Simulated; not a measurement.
Bi:
```cif
data_Bi8
_chemical_formula_sum 'Bi8'
_space_group_name_H-M_alt 'Fd-3m :1'
_space_group_IT_number 227
_space_group_name_Hall 'F 4d 2 3 -1d'
_cell_length_a 7.16582
_cell_length_b 7.16582
_cell_length_c 7.16582
_cell_angle_alpha 90.000
_cell_angle_beta 90.000
_cell_angle_gamma 90.000
loop_
_atom_site_label
_atom_site_type_symbol
_atom_site_symmetry_multiplicity
_atom_site_Wyckoff_symbol
_atom_site_fract_x
_atom_site_fract_y
_atom_site_fract_z
_atom_site_occupancy
Bi1 Bi 8 b 0.50000 0.50000 0.50000 1
```
(The calculation used a cell of 2 atoms; values per cell refer to that cell.)

Relaxed with PBEsol.

### Question
Decompose the optical modes at the zone centre into irreducible representations, and say which are infrared and Raman allowed.

### Answer
Point group m-3m: Γ_opt = T2g. Infrared: none. Raman: T2g.

### Question
Assign frequencies (DFPT, DFT-PBEsol with PAW potentials).

### Answer
T2g 105 cm⁻¹.

The start of the workflow was typed in or built on a structure type; neither database checked (COD, Materials Project) lists it. It is not the phase usual at ambient conditions (space group No. 166). The cell was relaxed with PBEsol under the symmetry of its start. At this level the phase is mechanically unstable. As this level gives no gap, phonon frequencies hold no LO–TO term and depend on the k-mesh and smearing (Fermi–Dirac, 0.1 eV here). Spin–orbit coupling is left out wherever it is not named.

Potentials: the earlier of the program's two PAW sets. The files were generated under PBE; for other functionals the program regenerates the frozen cores, and for LDA and PBEsol the local potential too.
